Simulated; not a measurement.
## Energy ranking of Zn₂CdSe structures

Theory: DFT PBE, scalar-relativistic, plane waves, PAW. All cells share a 420 eV cutoff and Γ-centred k meshes spaced at most about 0.3 Å⁻¹ (about 0.25 or finer for metals, 2π included). No spin polarisation.

Formation energies are uncorrected and refer to the elements' standard structures at the same level.

These are static total energies at zero pressure. Larger cells and other orderings weren't all tried, so the list isn't exhaustive. The reference form of Se is held partly by dispersion forces, which this level lacks.

Invented guesses were relaxed alike, and ends that match in structure were merged. ΔE counts from the first row. Coordination counts Cd or Zn atoms around Se (for each partner element, those within 1.25 times its shortest distance or 1.15 times the sum of covalent radii, where it is the nearest in units of that sum or under 1.3). The ends were matched against large subsets of the Crystallography Open Database and the Materials Project, so a missing match doesn't prove that a structure is unreported.

```csv
#,reached from,type and space group,atoms,Å³/atom,coordination,ΔE (meV/atom),gap on mesh (eV),in databases
1,Mn2SbTe type (P-6m2),P-6m2 (No. 187),4,21.3,Se 6,0,0.00,no match
2,random cell,P6/mmm (No. 191),4,20.6,Se 2,240,0.00,no match
3,random cell,P6/mmm (No. 191),4,26.0,Se 2,277,0.00,no match
```

The lowest: Space group P-6m2 (No. 187), hexagonal, a = 3.750 Å, c = 6.982 Å. Zn is surrounded by 3 Se at 2.65 Å, 3 Cd at 2.92 Å and 1 Zn at 3.07 Å; around Cd lie 6 Zn at 2.92 Å; Se is surrounded by 6 Zn at 2.65 Å. Its energy over the elements is −0.06 eV/atom. A negative formation energy is needed for stability but isn't enough: competing phases decide. An observed structure of this formula, if there is one, may be missing.

```
CELL_PARAMETERS angstrom
3.75013 0.00000 0.00000
-1.87507 3.24771 0.00000
0.00000 0.00000 6.98158
ATOMIC_POSITIONS crystal
Zn 0.66667 0.33333 0.21984
Zn 0.66667 0.33333 0.78016
Cd 0.00000 0.00000 0.50000
Se 0.33333 0.66667 0.00000
```

The second: Space group P6/mmm (No. 191), hexagonal, a = 2.880 Å, c = 11.479 Å. Around Zn lie 1 Se at 2.74 Å, 6 Zn at 2.88 Å and 1 Cd at 3.00 Å; Cd has 6 Cd at 2.88 Å and 2 Zn at 3.00 Å; Se has 2 Zn at 2.74 Å and 6 Se at 2.88 Å. Counting Cd or Zn atoms around Se, the first has Se 6 and the second has Se 2. Cells relaxed within their symmetry can be saddle points.

```xyz
4
Lattice="2.8798 0.0000 0.0000 -1.4399 2.4939 0.0000 0.0000 0.0000 11.4788" Properties=species:S:1:pos:R:3 pbc="T T T"
Zn    0.0000    0.0000    2.7362
Zn    0.0000    0.0000    8.7426
Cd    0.0000    0.0000    5.7394
Se    0.0000    0.0000    0.0000
```

Some types were kept out of the candidates beforehand, so the set may lack a known form.
